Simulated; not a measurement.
LaLuO3:
```yaml
crystal:
  lattice:
    - [4.19302, 0.00000, 0.00000]
    - [0.00000, 4.19302, 0.00000]
    - [0.00000, 0.00000, 4.19302]
  atoms:
    - { symbol: La, position: [0.00000, 0.00000, 0.00000] }
    - { symbol: Lu, position: [0.50000, 0.50000, 0.50000] }
    - { symbol: O, position: [0.00000, 0.50000, 0.50000] }
    - { symbol: O, position: [0.50000, 0.50000, 0.00000] }
    - { symbol: O, position: [0.50000, 0.00000, 0.50000] }
```

DFT-PBEsol with PAW potentials gives a gap of 1.43 eV without spin–orbit coupling, maximum at Γ, minimum at Γ.

Task: What happens when spin–orbit coupling is switched on?

Result: The gap decreases by 0.25 eV, to 1.18 eV; maximum at Γ, minimum at Γ.

Task: Give the electron effective mass with spin–orbit coupling, band 1 of 2 at the edge.

Result: 1.3 along [100], 1.1 along [110], 0.99 along [111] (mₑ).

Task: Give the electron effective mass with spin–orbit coupling, band 2 of 2 at the edge.

Result: 0.80 along [100], 0.88 along [110], 0.98 along [111] (mₑ).

Task: Give the hole effective mass with spin–orbit coupling.

Result: 1.2 mₑ (isotropic).

Space group Pm-3m (cubic perovskite). The cell is a constructed one: a structure type filled with these elements; neither database checked (COD, Materials Project) lists it. Its standing as an ambient phase is unchecked. Symmetry was held in the PBEsol relaxation. At this level the phase is dynamically unstable (imaginary phonons).

Potentials: the earlier of the program's two PAW sets. The files were generated under PBE; for other functionals the program regenerates the frozen cores, and for LDA and PBEsol the local potential too.
